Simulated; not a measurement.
PbF2 (fluorite, Fm-3m) at seven volumes, PBE (plane waves, PAW), scaled uniformly. One row is withheld.

| V (Å³/atom) | P (GPa) | gap on the k-mesh (eV) |
|---|---|---|
| 16.386 | 7.87 | 4.40 |
| 16.926 | 4.78 | 4.41 |
| 17.466 | 2.18 | 4.42 |
| 18.006 | 0.00 | 4.42 |
| 18.546 | ? | ? |
| 19.086 | -3.37 | 4.38 |
| 19.627 | -4.67 | 4.35 |

Question: Fit the shown pressures and predict the withheld one.

Answer: P = (3/2)B₀(x^(7/2) − x^(5/2))[1 + (3/4)(B′ − 4)(x − 1)] with x = (V₀/V)^(2/3). Least squares on the six rows gives V₀ = 18.006 Å³/atom, B₀ = 66.6 GPa, B′ = 4.79. At V = 18.546, x = 0.9805 and P = -1.83 GPa. The run itself gave -1.83 GPa.

Question: Do the same for the gap.

Answer: A parabola in y = ln(V/V₀) gives E_g = 4.42 + (-0.3)y + (-5)y² eV (coefficients rounded); at y = 0.0295 the unrounded fit gives 4.40 eV. The run gave 4.41 eV.

Symmetry was held in the PBE relaxation; phonons on a q-mesh show no instability. Spin–orbit coupling is left out wherever it is not named.

Potentials: the later of the program's two PAW sets.
